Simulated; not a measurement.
A starting guess for YSi:

```
CELL_PARAMETERS angstrom
      3.51626     0.00000     0.00000
      0.00000     3.51626     0.00000
      0.00000     0.00000     3.51626
ATOMIC_POSITIONS crystal
  Y  0.00000 0.00000 0.00000
  Si 0.50000 0.50000 0.50000
```

Task: What pressure does plane-wave PAW PBE find here?

Result: 1.2 GPa.

Task: Cell and atoms are relaxed under the start's symmetry. What changes?

Result: The volume grows by 1.6 % and the energy changes by -1 meV/atom; space group Pm-3m. Structure at the end of this first relaxation, on a coarse k-mesh:
```
CELL_PARAMETERS angstrom
      3.53446     0.00000     0.00000
      0.00000     3.53446     0.00000
      0.00000     0.00000     3.53446
ATOMIC_POSITIONS crystal
  Y  0.00000 0.00000 0.00000
  Si 0.50000 0.50000 0.50000
```

A made-up cell: these elements were put on the sites of a structure type; neither database checked (COD, Materials Project) lists it. Whether it is the stable phase at ambient conditions was not checked. Symmetry was held in the PBE relaxation; its stability against distortions is not shown here. The run is not spin-polarised.

Potentials: the later of the program's two PAW sets.
